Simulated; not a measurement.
A starting guess for B:

```yaml
crystal:
  lattice:
    - [1.87654, 0.00000, 0.00000]
    - [0.00000, 1.87654, 0.00000]
    - [0.00000, 0.00000, 1.87654]
  atoms:
    - { symbol: B, position: [0.00000, 0.00000, 0.00000] }
```

**Question.** What pressure does the unnamed program at the PBE level (PAW) find here?

**Answer.** 3.9 GPa.

**Question.** Cell and atoms are relaxed under the start's symmetry. What changes?

**Answer.** The volume grows by 1.6 % and the energy changes by -1 meV/atom; space group Pm-3m. Structure at the end of this first relaxation, on a coarse k-mesh:
```yaml
crystal:
  lattice:
    - [1.88674, 0.00000, 0.00000]
    - [0.00000, 1.88674, 0.00000]
    - [0.00000, 0.00000, 1.88674]
  atoms:
    - { symbol: B, position: [0.00000, 0.00000, 0.00000] }
```

The cell is a constructed one: a structure type filled with these elements; neither database checked (COD, Materials Project) lists it. It is not the phase usual at ambient conditions (space group No. 166). The PBE relaxation kept the symmetry of its start; its stability against distortions is not shown here.

Potentials: the earlier of the program's two PAW sets.
